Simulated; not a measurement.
## Ge6Mo2W and its competing phases

Computed with an electronic-structure code, DFT PBE, scalar-relativistic, plane waves, PAW. Settings: cutoff 420 eV, Γ-centred meshes spaced at most about 0.3 Å⁻¹, and about 0.25 Å⁻¹ or finer for metals (2π included), Gaussian smearing. No spin polarisation.

The zero of energy is the elements' standard structures at the same level; no fitted shifts are applied.

Temperature and zero-point effects are left out. Spin–orbit coupling, which can matter for W, is left out.

The competitors are the elements and 6 reference phases of this chemical system (from databases or known types: Ge2Mo, Ge2W, Ge3Mo5, Ge3W5, GeMo3, MoW), relaxed at the same level; other known phases may be missing.

The candidate was reached from: Mo/W ordered on a cell of Ge2W.

```
CELL_PARAMETERS angstrom
-1.66953 1.66953 12.43005
1.66953 -1.66953 12.43005
1.66953 1.66953 -12.43005
ATOMIC_POSITIONS crystal
Ge 0.11290 0.11290 0.00000
Ge 0.77938 0.77938 0.00000
Ge 0.44571 0.44571 0.00000
Ge 0.22062 0.22062 0.00000
Ge 0.88710 0.88710 0.00000
Ge 0.55429 0.55429 0.00000
Mo 0.66656 0.66656 0.00000
Mo 0.33344 0.33344 0.00000
W 0.00000 0.00000 0.00000
```

**Question.** Into what would it decompose?

**Answer.** Its formation energy is -0.070 eV/atom. The lowest competing mixture at this composition is this:

```tsv
phase	space group	source	share of atoms	ΔE_f (eV/atom)
Ge	-	element	0.2222	-0.0032
W	-	element	0.1111	0.000
Ge2Mo	Pnma (No. 62)	COD	0.6667	-0.162
```

The lowest database cell of Ge (-0.0032) lies slightly below the reference, hence the non-zero entry.

The mixture lies at -0.109 eV/atom, and the candidate lies 39 meV/atom above it (38 meV/atom from unrounded values). The candidate matches no cell in the subsets of the Crystallography Open Database and the Materials Project at hand. That margin is within the range where metastable phases are often made. Whether it is a true minimum wasn't tested by phonons.
